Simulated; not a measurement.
Input for the program (plane-wave DFT, PAW):

```yaml
crystal:
  lattice:
    - [1.4877228952, 0.8589372141, 8.96131]
    - [-1.4877228952, 0.8589372141, 8.96131]
    - [0.0, -1.7178744281, 8.96131]
  atoms:
    - { symbol: Al, position: [0.37457, 0.37457, 0.37457] }
    - { symbol: Al, position: [0.62543, 0.62543, 0.62543] }
    - { symbol: Ag, position: [0.8782, 0.8782, 0.8782] }
    - { symbol: Ag, position: [0.1218, 0.1218, 0.1218] }
basis:
  ecutwfc: 420
kpoints:
  mp_grid: { grid: [9, 9, 9] }
hamiltonian:
  xc: pbe
scf:
  occupations: { method: gaussian, width: 0.1 }
output:
  forces: true
  stress: true
  eigenvalues: true
```

Launched with
```bash
dft run input.yaml --threads 1 --pin off --max-ram 2560MiB --backend cpu --events-out ev --progress --plain --runs-dir out
```

Level of theory: DFT PBE, scalar-relativistic, plane waves, PAW.

From the run's log, abridged (final results; tables in files aren't shown):

```
SCF 1 converged in 7 iterations: F = -16256.240167 eV  dr2 = 2.23e-8
SCF converged after 7 iterations
Free energy (F): -16256.240167 eV
Harris-Foulkes:  -16256.240167 eV  (|F-HF|=1.51e-8)
Internal energy: -16256.225328 eV  (E = F + TS)
E sigma→0 (E₀):  -16256.232748 eV
Entropy (-TS):   -0.014838 eV (-3.710 meV/atom)
Fermi energy:    12.546770 eV
--- Per-component energies (eV) ---
  E_band       = -620.098518
  E_kinetic    = 1097.975655
  E_local      = -9319.204538  (includes V_loc(G=0)·N_el)
  E_nonlocal   = 178.822736
  E_hartree    = 4388.809695
  E_xc         = -449.169627
  E_vxc        = -527.737148  (∫ρ·V_xc dr)
  E_paw        = -8736.945495  (= ΣΔE_a)
  E_vpaw       = -827.564088  (= ΣTr[D̂ρ^β])
  E_aug_tail   = 0.000624  (compensation charges beyond the density's cutoff)
  E_ewald      = -3416.514379
  E_smearing   = -0.014838  (= −TS)
--- Forces (eV/Å), atoms counted from 1 ---
  atom   1  Al     0.00000000     0.00000000    -0.00888502
  atom   2  Al     0.00000000     0.00000000     0.00888502
  atom   3  Ag     0.00000000     0.00000000     0.00201126
  atom   4  Ag     0.00000000     0.00000000    -0.00201126
--- Stress (GPa, compression-positive) ---
       -0.867136       0.000000       0.000000
        0.000000      -0.867136       0.000000
        0.000000       0.000000      -0.191717
  P = ⅓ Tr σ = -0.6420 GPa (-6.420 kbar)
--- Band table (eV; the first three rows and the last of 85) ---
  k-point 0: bands = ["-79.9232", "-79.9174", "-43.4583", "-43.3989", "-43.3280", "-43.3280", "-43.3186", "-43.3186", "2.3045", "4.5681", "5.5961", "6.2709", "7.3193", "7.4839", "7.4839", "7.5115", "7.5115", "8.1880", "8.1880", "8.5447", "8.5447", "10.4481", "12.7983", "20.8584", "20.9828", "22.3473", "22.3473"]
  k-point 1: bands = ["-79.9222", "-79.9167", "-43.4557", "-43.3998", "-43.3376", "-43.3309", "-43.3287", "-43.3208", "2.5766", "4.7932", "5.9147", "6.4168", "7.3097", "7.4261", "7.4569", "7.6267", "7.6332", "8.0342", "8.1487", "8.2955", "8.5498", "11.0523", "13.0292", "19.2663", "20.7723", "20.8882", "21.1693"]
  k-point 2: bands = ["-79.9196", "-79.9150", "-43.4490", "-43.4036", "-43.3609", "-43.3538", "-43.3383", "-43.3267", "3.3760", "5.3937", "6.5127", "6.6666", "7.1894", "7.2949", "7.6660", "7.7507", "7.7792", "8.0217", "8.2276", "8.3636", "8.5567", "12.1183", "13.8024", "15.7637", "18.4142", "19.3769", "20.8333"]
  k-point 84: bands = ["-79.9222", "-79.9167", "-43.4557", "-43.3998", "-43.3376", "-43.3309", "-43.3287", "-43.3209", "2.6541", "4.3164", "6.2496", "6.7889", "7.3531", "7.4179", "7.6267", "7.6332", "7.7046", "7.8979", "8.1485", "8.5501", "8.6632", "9.1812", "15.5506", "17.2848", "19.3254", "20.7490", "21.9368"]
```

Self-consistency was reached.

The k mesh is coarse.

A run of the PBE single point behind this (4 atoms in its input) needed 1.1 s (wall time) on one thread of AMD EPYC 9R45 (Zen 5), with a peak memory of 0.4 GiB. The host was shared with other jobs. The program was a development build.
